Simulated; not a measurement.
Relaxed CaTiO3 (cubic perovskite):

```
CELL_PARAMETERS angstrom
      3.88239     0.00000     0.00000
      0.00000     3.88239     0.00000
      0.00000     0.00000     3.88239
ATOMIC_POSITIONS crystal
  Ca 0.00000 0.00000 0.00000
  Ti 0.50000 0.50000 0.50000
  O  0.00000 0.50000 0.50000
  O  0.50000 0.50000 0.00000
  O  0.50000 0.00000 0.50000
```

Two-dimensional scan of atom 5 (O, nearest neighbour Ti at 1.941 Å; its periodic images, 3.9 Å or more away, move with it): u runs along (0.707, 0.707, 0.000), v along (0.000, 0.000, 1.000) (Cartesian). Cell and other atoms are fixed.

Level of theory: PBE (plane waves to 420 eV, PAW, scalar-relativistic). k mesh 7×7×7 (Γ-centred), Fermi-Dirac smearing 0.05 eV. Energies are smeared free energies. Points where atoms come too close for the PAW data are left out (x in tables, blank in figures). CaTiO3 is run without spin polarisation. CaTiO3 was relaxed with its symmetry unable to fall. The PAW data are the program's earlier set. This is a high-temperature form of CaTiO3.

Changes of ΔE (meV/cell) from the point u = 0.000 Å, v = 0.000 Å when one coordinate moves alone (two changes are said to add if the coupling is within 5 % of the smaller one, nearly so within 20 %):

```csv
point,change
"u = 0.000 Å, v = -0.640 Å",745.6
"u = 0.000 Å, v = -0.320 Å",155.6
"u = -0.320 Å, v = 0.000 Å",461.7
"u = 0.320 Å, v = 0.000 Å",461.7
"u = 0.000 Å, v = 0.320 Å",155.6
"u = 0.000 Å, v = 0.640 Å",745.6
```

Question: Do the two effects add at u = 0.320 Å, v = -0.640 Å? Give the computed change.

Answer: The sum of the single changes is 461.7 + (745.6) = 1207.3; the calculation gives 1219.4, so they add (within 5 % of the smaller single change).

Question: Do the two effects add at u = 0.320 Å, v = 0.320 Å? Give the computed change.

Answer: The sum of the single changes is 461.7 + (155.6) = 617.3; the calculation gives 601.6, so the coupling contributes -15.7 (under 20 % of the smaller single change, nearly additive).

(For displaced atoms, the force is minus the slope of the energy, and its curvature is a force constant, which sets phonon frequencies.)
